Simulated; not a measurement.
The calculation used DFT PBE, scalar-relativistic, plane waves, PAW. Settings: cutoff 420 eV, Γ-centred meshes spaced at most about 0.3 Å⁻¹, and about 0.25 Å⁻¹ or finer for metals (2π included), Gaussian smearing. Collinear spin in cells that started with moments and kept them past the coarse steps, no spin elsewhere.

Each of these unrelaxed guesses is relaxed in cell and atoms within its symmetry. A guess keeps its type if space group and coordination stay and the shape of the cell changes little (axis ratios within about 15 %, angles within 6°); the volume may change.

1. CsAs2

```cif
data_structure
_symmetry_space_group_name_H-M 'F-43m'
_symmetry_Int_Tables_number 216
_cell_length_a 7.1803
_cell_length_b 7.1803
_cell_length_c 7.1803
_cell_angle_alpha 90.000
_cell_angle_beta 90.000
_cell_angle_gamma 90.000
_cell_volume 370.19
loop_
_atom_site_label
_atom_site_type_symbol
_atom_site_symmetry_multiplicity
_atom_site_Wyckoff_symbol
_atom_site_fract_x
_atom_site_fract_y
_atom_site_fract_z
_atom_site_occupancy
Cs1 Cs 4 a 0.00000 0.00000 0.00000 1
As1 As 4 d 0.25000 0.25000 0.75000 1
As2 As 4 b 0.50000 0.00000 0.00000 1
```

2. K2BaH3

```cif
data_structure
_symmetry_space_group_name_H-M 'P-3m1'
_symmetry_Int_Tables_number 164
_cell_length_a 4.7736
_cell_length_b 4.7736
_cell_length_c 7.6595
_cell_angle_alpha 90.000
_cell_angle_beta 90.000
_cell_angle_gamma 120.000
_cell_volume 151.15
loop_
_atom_site_label
_atom_site_type_symbol
_atom_site_symmetry_multiplicity
_atom_site_Wyckoff_symbol
_atom_site_fract_x
_atom_site_fract_y
_atom_site_fract_z
_atom_site_occupancy
K1 K 2 d 0.33333 0.66667 0.25575 1
Ba1 Ba 1 a 0.00000 0.00000 0.00000 1
H1 H 2 d 0.33333 0.66667 0.64600 1
H2 H 1 b 0.00000 0.00000 0.50000 1
```

3. PbF3

```cif
data_structure
_symmetry_space_group_name_H-M 'P6mm'
_symmetry_Int_Tables_number 183
_cell_length_a 3.5761
_cell_length_b 3.5761
_cell_length_c 6.2223
_cell_angle_alpha 90.000
_cell_angle_beta 90.000
_cell_angle_gamma 120.000
_cell_volume 68.92
loop_
_atom_site_label
_atom_site_type_symbol
_atom_site_symmetry_multiplicity
_atom_site_Wyckoff_symbol
_atom_site_fract_x
_atom_site_fract_y
_atom_site_fract_z
_atom_site_occupancy
Pb1 Pb 1 a 0.00000 0.00000 0.79937 1
F1 F 3 c 0.50000 0.00000 0.00566 1
```

4. Si3B2

```cif
data_structure
_symmetry_space_group_name_H-M 'P6/mmm'
_symmetry_Int_Tables_number 191
_cell_length_a 4.9176
_cell_length_b 4.9176
_cell_length_c 4.8506
_cell_angle_alpha 90.000
_cell_angle_beta 90.000
_cell_angle_gamma 120.000
_cell_volume 101.59
loop_
_atom_site_label
_atom_site_type_symbol
_atom_site_symmetry_multiplicity
_atom_site_Wyckoff_symbol
_atom_site_fract_x
_atom_site_fract_y
_atom_site_fract_z
_atom_site_occupancy
Si1 Si 6 m 0.82167 0.17833 0.50000 1
B1 B 3 g 0.50000 0.00000 0.50000 1
B2 B 1 b 0.00000 0.00000 0.50000 1
```

5. CrAuF3 (collinear spin from parallel moments)

```cif
data_structure
_symmetry_space_group_name_H-M 'P6/mmm'
_symmetry_Int_Tables_number 191
_cell_length_a 3.7671
_cell_length_b 3.7671
_cell_length_c 5.2243
_cell_angle_alpha 90.000
_cell_angle_beta 90.000
_cell_angle_gamma 120.000
_cell_volume 64.20
loop_
_atom_site_label
_atom_site_type_symbol
_atom_site_symmetry_multiplicity
_atom_site_Wyckoff_symbol
_atom_site_fract_x
_atom_site_fract_y
_atom_site_fract_z
_atom_site_occupancy
Cr1 Cr 1 b 0.00000 0.00000 0.50000 1
Au1 Au 1 a 0.00000 0.00000 0.00000 1
F1 F 3 g 0.50000 0.00000 0.50000 1
```

6. Cs3N (collinear spin from parallel moments)

```cif
data_structure
_symmetry_space_group_name_H-M 'P4/mmm'
_symmetry_Int_Tables_number 123
_cell_length_a 5.7896
_cell_length_b 5.7896
_cell_length_c 5.4618
_cell_angle_alpha 90.000
_cell_angle_beta 90.000
_cell_angle_gamma 90.000
_cell_volume 183.08
loop_
_atom_site_label
_atom_site_type_symbol
_atom_site_symmetry_multiplicity
_atom_site_Wyckoff_symbol
_atom_site_fract_x
_atom_site_fract_y
_atom_site_fract_z
_atom_site_occupancy
Cs1 Cs 2 e 0.00000 0.50000 0.50000 1
Cs2 Cs 1 c 0.50000 0.50000 0.00000 1
N1 N 1 a 0.00000 0.00000 0.00000 1
```

Task: Which keep their type?

Result: Guesses 1, 5 and 6 keep their type.

```tsv
guess	kept	start group	end group	V start (Å³/atom)	V end	b/a and c/a, end over start	nearest neighbours start	nearest neighbours end
1	yes	F-43m	F-43m	30.8	35.3	1.00, 1.00	As 4/8, Cs 4	As 4/8, Cs 4
2	no	P-3m1	P-3m1	25.2	23.8	1.00, 1.58	Ba 14, H 7/12, K 4	Ba 6, H 6, K 6
3	no	P6mm	P6mm	17.2	19.1	1.00, 0.48	F 4, Pb 6	F 6, Pb 6
4	no	P6/mmm	P6/mmm	10.2	12.4	1.00, 0.33	B 4/6, Si 5	B 4/8, Si 2
5	yes	P6/mmm	P6/mmm	12.8	17.1	1.00, 0.89	Au 2, Cr 6, F 6	Au 2, Cr 6, F 6
6	yes	P4/mmm	P4/mmm	45.8	39.5	1.00, 1.00	Cs 12, N 12	Cs 12, N 12
```

Neighbours count within 15 % of an atom's shortest distance; end groups are read at 0.02 Å (0.05 Å in metals).

Weakly bound directions are ill-defined at this level, which has no dispersion term (PbF3 P6mm). Spin–orbit coupling, which can matter for Au and Pb, is left out. In such compounds of Cr a zero gap at this level may well be an artefact, since no Hubbard U is applied. In CsAs2 F-43m, PbF3 P6mm an odd number of electrons in the primitive cell allows no gap without spin; a larger cell or a magnetic state could open one. A magnetic state wasn't ruled out in cells without spin, among them CsAs2 F-43m, K2BaH3 P-3m1, PbF3 P6mm. The magnetic state reached may not be the lowest. Cells relaxed within their symmetry can be saddle points.

In counts of neighbours, a slash parts the counts of unlike sites.

Timing: 6 of the runs behind this (PBE cell relaxation; inputs of 3 to 10 atoms) took 23 s to 9.7 min of wall time each (median 2.5 min), on one thread of various AMD EPYC, Arm Neoverse and Intel Xeon processors. Launch command of the longest: `dft run input.yaml --threads 1 --pin off --max-ram 2560MiB --backend cpu --events-out ev --progress --plain --runs-dir out`. The hosts were shared with other jobs. The program was a development build.
